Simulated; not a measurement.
TiN (rock salt, space group No. 225) at seven volumes, PBE (plane waves, PAW), scaled uniformly. One row is withheld.

```json
[
 {"V (Å³/atom)": "8.711", "P (GPa)": "31.93"},
 {"V (Å³/atom)": "8.999", "P (GPa)": "?"},
 {"V (Å³/atom)": "9.286", "P (GPa)": "9.02"},
 {"V (Å³/atom)": "9.573", "P (GPa)": "0.02"},
 {"V (Å³/atom)": "9.860", "P (GPa)": "-7.67"},
 {"V (Å³/atom)": "10.147", "P (GPa)": "-14.24"},
 {"V (Å³/atom)": "10.435", "P (GPa)": "-19.85"}
]
```

Question: Fit the shown pressures and predict the withheld one.

Answer: P = (3/2)B₀(x^(7/2) − x^(5/2))[1 + (3/4)(B′ − 4)(x − 1)] with x = (V₀/V)^(2/3). Least squares on the six rows gives V₀ = 9.574 Å³/atom, B₀ = 277 GPa, B′ = 4.24. At V = 8.999, x = 1.0422 and P = 19.57 GPa. The run itself gave 19.56 GPa.

Space group Fm-3m (rock salt). The cell was relaxed with PBE under the symmetry of its start; phonons on a q-mesh show no instability. No spin polarisation was allowed.

Potentials: the later of the program's two PAW sets.
